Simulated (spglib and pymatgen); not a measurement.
Nb3Os structure problem

Space group Pm-3n (No. 223); a = b = c = 5.1711 Å, α = β = γ = 90.00°

| atom | site | symmetry | x | y | z |
|---|---|---|---|---|---|
| Nb | 6c | -4m.2 | 0.0000 | 0.5000 | 0.2500 |
| Os | 2a | m-3. | 0.0000 | 0.0000 | 0.0000 |

**Question.** Compute the powder pattern for Ag Kα radiation (λ = 0.560885 Å).

**Answer.** Simulated powder pattern, Ag Kα, λ = 0.560885 Å (kinematic, ideal powder, no thermal factors, no anomalous dispersion; the 30 strongest lines at most, above 1 %, up to 2θ = 30°):

| 2θ (°) | I/Imax (%) | hkl |
|---|---|---|
| 8.80 | 20 | (110) |
| 12.45 | 42 | (200) |
| 13.93 | 56 | (210) |
| 15.27 | 100 | (211) |
| 17.65 | 4.0 | (220) |
| 19.75 | 5.9 | (310) |
| 21.66 | 1.1 | (222) |
| 22.55 | 14 | (320) |
| 23.42 | 60 | (321) |
| 25.06 | 17 | (400) |
| 26.60 | 3.9 | (411)+(330) |
| 28.07 | 17 | (420) |
| 28.78 | 13 | (421) |
| 29.47 | 15 | (332) |

Structure: Materials Project mp-1932, relaxed with DFT. By spglib and pymatgen, symprec 0.01 Å.
